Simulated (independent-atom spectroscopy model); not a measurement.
# LiIn₂CuTe₄: electron-excited X-ray lines

Material: LiIn₂CuTe₄, density 5.194 g/cm³ (from a DFT-relaxed cell). Calculated thin-foil intensities (RBEB ionisation, xraylib yields and rates) for an ideal detector. Only a fixed set of main lines is modelled (Kα, Kβ; from Sc Lℓ, Lη, Lα, Lβ1-4,6,15, Lγ1-3; from Gd Mα and Mβ, which are rough), and Siegbahn partners within 80 eV are merged at their weighted mean. Lines under 0.5 % are left out.

Conditions: 60 keV beam, spectrum up to 40 keV.

| energy (keV) | assignment | relative intensity |
| --- | --- | --- |
| 0.811 | Cu Lℓ | 2.0 |
| 0.929 | Cu Lα1,2 | 31.6 |
| 0.949 | Cu Lβ1 | 8.1 |
| 1.022 | Cu Lβ3,4 | 1.6 |
| 2.905 | In Lℓ | 2.1 |
| 3.112 | In Lη | 0.64 |
| 3.286 | In Lα1,2 | 56.6 |
| 3.335 | Te Lℓ | 3.8 |
| 3.487 | In Lβ1 | 22.1 |
| 3.559 | In Lβ3,4 | 5.7 |
| 3.606 | Te Lη | 1.3 |
| 3.714 | In Lβ2,15 | 6.2 |
| 3.768 | Te Lα1,2 | 100.0 |
| 3.922 | In Lγ1 | 2.5 |
| 4.029 | Te Lβ1 | 44.6 |
| 4.101 | Te Lβ3,4 | 18.2 |
| 4.160 | In Lγ2,3 | 1.1 |
| 4.173 | Te Lβ6 | 0.79 |
| 4.302 | Te Lβ2,15 | 13.3 |
| 4.572 | Te Lγ1 | 6.1 |
| 4.829 | Te Lγ2,3 | 3.8 |
| 8.041 | Cu Kα1,2 | 22.3 |
| 8.905 | Cu Kβ1,3 | 3.0 |
| 24.002 | In Kα2 | 2.7 |
| 24.210 | In Kα1 | 5.0 |
| 27.202 | Te Kα2 | 3.7 |
| 27.263 | In Kβ1,3 | 1.4 |
| 27.472 | Te Kα1 | 6.9 |
| 30.978 | Te Kβ1,3 | 2.0 |

Task: How do the shares of the listed intensity compare with the atomic fractions?

Result: Te: 53.9 % of the intensity, 50.0 % of the atoms; In: 28.0 % of the intensity, 25.0 % of the atoms; Cu: 18.1 % of the intensity, 12.5 % of the atoms. Ionisation cross sections and fluorescence yields differ from line to line. No peak is listed for Li (not excited, outside the range or under the cut).
